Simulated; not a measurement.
NaNbO₃ (cubic perovskite)

```yaml
crystal:
  lattice:
    - [3.94425, 0.00000, 0.00000]
    - [0.00000, 3.94425, 0.00000]
    - [0.00000, 0.00000, 3.94425]
  atoms:
    - { symbol: Na, position: [0.00000, 0.00000, 0.00000] }
    - { symbol: Nb, position: [0.50000, 0.50000, 0.50000] }
    - { symbol: O, position: [0.00000, 0.50000, 0.50000] }
    - { symbol: O, position: [0.50000, 0.50000, 0.00000] }
    - { symbol: O, position: [0.50000, 0.00000, 0.50000] }
```

The slice is a {210} plane (indices of the conventional cell) through the point (0.500, 0.000, 0.500) (fractional), spanned by u = [100] and v = [021] in vectors of this cell: u (3.94 Å) and v (8.82 Å, at 90° to u). It covers one period; positions are fractions (u, v).

The numbers are results of PBEsol (plane waves to 420 eV, PAW, scalar-relativistic), not measurements. k mesh 8×8×8. These are valence fields of a PAW run, semicore shells included where kept as valence: close to a nucleus they are smooth pseudo fields. NaNbO3 is run without spin polarisation. NaNbO3 was relaxed with its symmetry unable to fall. This is a high-temperature form of NaNbO3.

Task: Around which element is the density of the highest valence band (whole band, smooth part) largest on this plane?

Result: O. Mean over a disc round each atom, of radius 0.45 times the shortest bond: O 0.119, Na 0.000 e/Å³.

Task: Around which element is the density of the lowest conduction band (whole band as if filled, smooth part) largest on this plane?

Result: O. Mean over a disc round each atom, of radius 0.45 times the shortest bond: O 0.027, Na 0.000 e/Å³.

Task: Predict the map of the density of the lowest conduction band (whole band as if filled, smooth part) on the slice.

Result: 
```
|1122000000000000000022|
|0000000000000000000000|
|3333221100000000112233|
|9999551100000000115599|
|5577551100000000115577|
|0022331100000000113322|
|1111110000000000001111|
|0000000000000000000000|
|0000000000000000000000|
|0000000000000000000000|
|0000000000000000000000|
|0000000000000000000000|
|0000000000000000000000|
|0000000000000000000000|
|0000000000000000000000|
|0000000000000000000000|
|1111110000000000001111|
|0022331100000000113322|
|5577551100000000115577|
|9999551100000000115599|
|3333221100000000112233|
|0000000000000000000000|
|1122000000000000000022|
|0033110000000000001133|
```
Scale: ten equal steps from 0.000 (start of '0') to 0.183 (end of '9'), in the order '0123456789'. Values: density of the lowest conduction band (whole band as if filled, smooth part) in e/Å³. The map has 11 points along u (two characters each, u = 0 at the left) and 24 along v (v = 0 in the bottom row).
